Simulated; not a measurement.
Li:
```
Li
1.0
    0.00000     2.16177     2.16177
    2.16177     0.00000     2.16177
    2.16177     2.16177     0.00000
Li
1
Direct
  0.00000   0.00000   0.00000
```

Relaxed with PBE.

List the phonon frequencies at the special points (DFPT on a 5×5×5 q-mesh, Fourier-interpolated; DFT-PBE with PAW potentials).

In cm⁻¹.

```json
[
 {"q": "Γ", "frequencies": "0 0 0"},
 {"q": "X", "frequencies": "241 241 344"},
 {"q": "U", "frequencies": "205 275 324"},
 {"q": "K", "frequencies": "205 275 324"},
 {"q": "L", "frequencies": "122 122 315"},
 {"q": "W", "frequencies": "228 309 309"}
]
```

Space group Fm-3m (fcc (Cu type)). The cell is a constructed one: a structure type filled with these elements; the Crystallography Open Database files this formula in space group No. 225, but the cells were not matched. It is not the phase usual at ambient conditions (space group No. 229). Symmetry was held in the PBE relaxation; phonons on a q-mesh show no instability. As this level gives no gap, phonon frequencies hold no LO–TO term and depend on the k-mesh and smearing (Fermi–Dirac, 0.1 eV here).

Potentials: the later of the program's two PAW sets.
